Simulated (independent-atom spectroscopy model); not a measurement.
Simulated ion backscattering from a thin film (Rutherford cross sections with L'Ecuyer screening, mean atomic weights, no energy loss or resonances); ideal resolution, and atoms about as light as the ion give no peak. Conditions: 2.3 MeV ⁴He ions, scattering angle 160°.

Question: Which composition gives this spectrum?

```tsv
energy (keV)	relative intensity
1318	3.5
1765	43.5
2065	100.0
```

In this model the signal per atom, relative to the largest, is 0.0529 for the peak at 1318, 0.218 for the peak at 1765, 1.00 for the peak at 2065.

A. Nd₃Si₂Ni₆
B. NdSi₂Ni₉
C. Nd₆Si₃Ni₂
D. NdSiNi₄

Answer: A. Assignments: 1318 Si, 1765 Ni, 2065 Nd. Intensity over signal per atom gives Si 3.5/0.0529 ≈ 67, Ni 43.5/0.218 ≈ 200, Nd 100.0/1.00 ≈ 100, in the ratio 2 : 6 : 3.
